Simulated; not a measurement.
# Data sheet: GaO$_{2}$ (DFT)

GaO2:
```
GaO2
1.0
    0.00000     3.75245     4.69156
    3.54051     0.00000     4.69156
    3.54051     3.75245     0.00000
Ga O
4 8
Direct
  0.04083   0.45917   0.04083
  0.45917   0.04083   0.45917
  0.20917   0.79083   0.20917
  0.79083   0.20917   0.79083
  0.38466   0.38466   0.11534
  0.11534   0.11534   0.38466
  0.86534   0.86534   0.13466
  0.13466   0.13466   0.86534
  0.12500   0.62500   0.62500
  0.62500   0.12500   0.62500
  0.62500   0.62500   0.62500
  0.62500   0.62500   0.12500
```
The run is spin-polarised; directions of the spins, atom by atom: 0 0 0 0 0 0 0 0 ↑ ↑ ↑ ↑.

Space group Fddd (No. 70); conventional cell a = 7.081 Å, b = 7.505 Å, c = 9.383 Å, α = β = γ = 90.00°.

Method: the unnamed program at the PBE level (PAW). Geometry: relaxed at this level of theory. Other levels are named where they apply.

**Cell and energy**

```yaml
volume_per_atom: 10.39 Å³
density: 5.42 g/cm³
Formation energy from the elements (no fitted shifts): -1.00 eV/atom
```

**Electronic structure**

```yaml
electronic_character: metallic (no gap)
Density of states at the Fermi level: 0.32 states/eV per atom (mean over ±0.08 eV)
```

**Magnetism**

```yaml
magnetic_order: ferromagnetic
net_moment: 0.33 μB per atom
```

**Mechanics**

```yaml
Bulk modulus (Birch–Murnaghan fit): 162 GPa
Pressure derivative B′: 4.8
```

The workflow started from a Materials Project entry (that database holds measured and hypothetical structures alike); the Crystallography Open Database copy checked does not list it. Its standing as an ambient phase is unchecked. The PBE relaxation kept the symmetry of its start; whether a distortion lowers the energy is not shown. Magnetic state: ferromagnetic, chosen from 2 collinear starts compared on coarse meshes (ties went to the first, and starts can fall back to one state), not a proven ground state. No Hubbard U is applied. Point labels and valley counts follow the cell and symmetry of the run, lower than the named group. The references are the lowest solids computed at this level, not always the standard phases (solids in place of the gases). Spin–orbit coupling is left out wherever it is not named.

Potentials: the later of the program's two PAW sets.
